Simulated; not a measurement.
ZrC (rock salt), relaxed and computed with several functionals (plane waves, PAW). Much of their spread follows the volume that each gives.

| functional | V (Å³/atom) | B₀ by P(V) fit (GPa) |
|---|---|---|
| PBEsol | 12.72 | 236 |
| r²SCAN | 13.07 | 230 |
| PBE | 13.05 | ? |
| LDA | 12.50 | 247 |

Problem. Fit a straight line to ln B₀ against ln V and predict the withheld value.

Solution. Least squares on the 3 shown rows: ln B₀ = -1.54 × ln V + (9.392), with a scatter of 1 %. For PBE this gives 230. The run itself gave 222, outside the scatter: the line misses something about this case.

All cells were relaxed under the symmetry of their starts (and spin orders); stability against distortions was not tested throughout. Rows with no word on spin ran without spin polarisation. Spin–orbit coupling is left out wherever it is not named.

Potentials: the later of the program's two PAW sets.

The program is a plane-wave DFT code.
